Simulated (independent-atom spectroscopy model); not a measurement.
Calculated for a thin film: kinematic factor at the mean atomic weight, Rutherford cross section in the laboratory frame with L'Ecuyer screening, area = atoms × cross section. Energy loss, isotope splitting and nuclear resonances are left out, resolution is ideal, and atoms about as light as the ion give no peak. Conditions: 0.2 MeV ¹H ions, scattering angle 150°.

Task: Which composition gives this spectrum?

```
energy (keV)  relative intensity
       115.9                0.23
       177.1                 6.0
       195.1               100.0
```

In this model the signal per atom, relative to the largest, is 0.00233 for the peak at 115.9, 0.0598 for the peak at 177.1, 1.00 for the peak at 195.1.

A. Li₃Eu₂P₂
B. LiEuP
C. Li₂EuP
D. Li₂Eu₃P₂

Result: B. Assignments: 115.9 Li, 177.1 P, 195.1 Eu. Intensity over signal per atom gives Li 0.23/0.00233 ≈ 100, P 6.0/0.0598 ≈ 100, Eu 100.0/1.00 ≈ 100, in the ratio 1 : 1 : 1.
